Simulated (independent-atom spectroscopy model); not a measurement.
X-ray reflectivity of ZrO₂ / ZrN / SiO₂

Simulated: specular X-ray reflectivity by Parratt recursion with Névot-Croce roughness and Henke factors; no beam divergence or background; θ is the grazing angle of incidence, not 2θ. Photon energy 6930.3 eV; layers from the top.

```
layer  density (g/cm³)  thickness (nm)  roughness of its top (nm)
 ZrO₂             4.86            3.04                       0.79
  ZrN             6.53             4.2                        0.5
 SiO₂              2.2       substrate                       0.33
```

(θ (°), log₁₀ R): (0.100, -0.01), (0.150, -0.02), (0.200, -0.03), (0.250, -0.07), (0.300, -0.23), (0.350, -0.37), (0.400, -0.54), (0.450, -0.72), (0.500, -0.94), (0.550, -1.18), (0.600, -1.46), (0.650, -1.79), (0.700, -2.18), (0.750, -2.68), (0.800, -3.28), (0.850, -3.49), (0.900, -3.21), (0.950, -3.02), (1.000, -2.94), (1.050, -2.93), (1.100, -2.99), (1.150, -3.10), (1.200, -3.26), (1.250, -3.49), (1.300, -3.79), (1.350, -4.23), (1.400, -4.88), (1.450, -5.03), (1.500, -4.51), (1.550, -4.21), (1.600, -4.04), (1.650, -3.96), (1.700, -3.93), (1.750, -3.94), (1.800, -3.99), (1.850, -4.06), (1.900, -4.17), (1.950, -4.30), (2.000, -4.45), (2.050, -4.62), (2.100, -4.79), (2.150, -4.95), (2.200, -5.07), (2.250, -5.14), (2.300, -5.18), (2.350, -5.20), (2.400, -5.22), (2.450, -5.25), (2.500, -5.29), (2.550, -5.34), (2.600, -5.39), (2.650, -5.44), (2.700, -5.48), (2.750, -5.51), (2.800, -5.53), (2.850, -5.55), (2.900, -5.56), (2.950, -5.58), (3.000, -5.61), (3.050, -5.64)

The reflectivity stays below one half from 0.35° on. Away from its ends the grid shows 2 minima deeper than 0.02 in log₁₀ R, and log₁₀ R is -5.6 at 3.05°.
